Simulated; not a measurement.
**Question.** RbGdSe$_{2}$ in space group R-3m (No. 166; Se on 6c, Gd on 3b, Rb on 3a) is relaxed with plane-wave PAW r²SCAN. What lattice parameters of the conventional cell result?

**Answer.** a = 4.270 Å, c = 23.848 Å.

**Question.** Give the free coordinates with the occupied sites.

**Answer.** In one choice of origin and axes:

```
atom  site  symmetry       x       y       z
----  ----  --------  ------  ------  ------
Se      6c        3m  0.0000  0.0000  0.2325
Gd      3b       -3m  0.0000  0.0000  0.5000
Rb      3a       -3m  0.0000  0.0000  0.0000
```

**Question.** Is it a metal or does it have a gap at this level?

**Answer.** A gap of 2.05 eV, indirect.

The measured cell (COD 4318774, doi:10.1021/ic020324j; 153 K, pressure taken as ambient) has 30.84 Å³ per atom; the computed volume differs by 1.7 %, which includes thermal expansion and zero-point motion.

The workflow started from an entry of the Crystallography Open Database (COD, 153 K). Its standing as an ambient phase is unchecked. Symmetry was held in the r²SCAN relaxation; its stability against distortions is not shown here. Spin order of the final state: ferromagnetic, the only order run, not a proven ground state. The cell computed holds one magnetic atom, so no antiferromagnetic order was within reach. The 4f shell is in the valence, and the state reached may lie above the lowest one. Other orbital occupations within this spin state were not tried. No Hubbard U is applied. Spin–orbit coupling is left out wherever it is not named.

Potentials: the later of the program's two PAW sets.
